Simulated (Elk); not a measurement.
An Elk run on ScZn with settings drawn from a wide range, so not all are converged; totals and levels move with the basis, and no second program has checked them. Theory: DFT, LDA (Perdew-Wang), all-electron APW+lo, Dirac cores, scalar-relativistic bands in Elk 11.2.3 with local patches. Elk's input is in atomic units.

Command: `OMP_NUM_THREADS=1 elk` The run took 39 s on 1 thread of AMD EPYC 9R14 (Zen 4), on a shared host, peak memory 0.13 GiB.

```
tasks
  0
  110
  115
  10
  33
  43
  53

xctype
  3

rgkmax
  9

gmaxvr
  18

lmaxapw
  9

lmaxo
  8

lmaxi
  4

nrmtscf
  1

nempty
  12

epspot
  1e-05

epsengy
  1e-05

maxscl
  100

swidth
  0.008

stype
  3

lradstp
  4

mixtype
  3

hmaxvr
  6

tforce
  .false.

sppath
  './'

avec
  6.49508630002 0.00000000000 0.00000000000
  0.00000000000 6.49508630002 0.00000000000
  0.00000000000 0.00000000000 6.49508630002

atoms
  2
  'Sc.in'
  1
  0.000000000000 0.000000000000 0.000000000000   0.000 0.000 0.000
  'Zn.in'
  1
  0.500000000000 0.500000000000 0.500000000000   0.000 0.000 0.000

ngridk
  8 8 8

wplot
  120 100 1
  -0.55 0.3

plot3d
  0 0 0
  1 0 0
  0 1 0
  0 0 1
  18 18 18
```

Muffin-tin radii in the species files: Sc 1.92, Zn 1.92 bohr.

The cell comes from COD entry 1527719, which wasn't checked; take it as a given geometry. The listed cell was then made from it by scaling, straining or moving an atom.

Spin polarisation is left out, and whether a magnetic state lies lower isn't shown here.

Task: What does the run give?

Result: It converged; total energy -2555.9844 Ha, charge error 0.0013 e; sphere charges Sc1 18.26, Zn2 27.95 e; gap none; Sc1 core levels 1s 4379.1, 2s 467.5, 2p1/2 385.6, 2p3/2 381.0 eV below the Fermi level; 16 SCF iterations.
